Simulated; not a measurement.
# How far is this TiCo2 from the hull?

Computed with DFT PBE, scalar-relativistic, plane waves, PAW. All cells share a 420 eV cutoff and Γ-centred k meshes spaced at most about 0.3 Å⁻¹ (about 0.25 or finer for metals, 2π included). Spin is collinear in cells that carry moments; the others ran without spin or lost their moments.

Energies over the elements count from the elements' standard structures at the same level, with no fitted energy shifts.

These are static total energies at zero pressure. The magnetic state reached may not be the lowest.

The competitors are the elements and 5 reference phases of this chemical system (from databases or known types: Ti2Co, Ti3Co, TiCo, TiCo2, TiCo3), relaxed at the same level; other known phases may be missing.

The candidate was reached from: random cell.

```cif
data_structure
_symmetry_space_group_name_H-M 'P6/mmm'
_symmetry_Int_Tables_number 191
_cell_length_a 3.9349
_cell_length_b 3.9349
_cell_length_c 2.8015
_cell_angle_alpha 90.000
_cell_angle_beta 90.000
_cell_angle_gamma 120.000
_cell_volume 37.57
loop_
_atom_site_label
_atom_site_type_symbol
_atom_site_symmetry_multiplicity
_atom_site_Wyckoff_symbol
_atom_site_fract_x
_atom_site_fract_y
_atom_site_fract_z
_atom_site_occupancy
Ti1 Ti 1 a 0.00000 0.00000 0.00000 1
Co1 Co 2 d 0.33333 0.66667 0.50000 1
```

**Question.** Where does it stand against these competitors?

**Answer.** Not the lowest form: another structure of the same formula lies lower. Its formation energy is -0.066 eV/atom. The lowest competing phase at this composition is this:

```
phase      space group  source  share of atoms  ΔE_f (eV/atom)
TiCo2  Fd-3m (No. 227)     COD          1.0000          -0.310
```

The candidate lies 0.24 eV/atom above this phase. The candidate matches no cell in the subsets of the Crystallography Open Database and the Materials Project at hand. The margin is far too high for a likely synthesis.
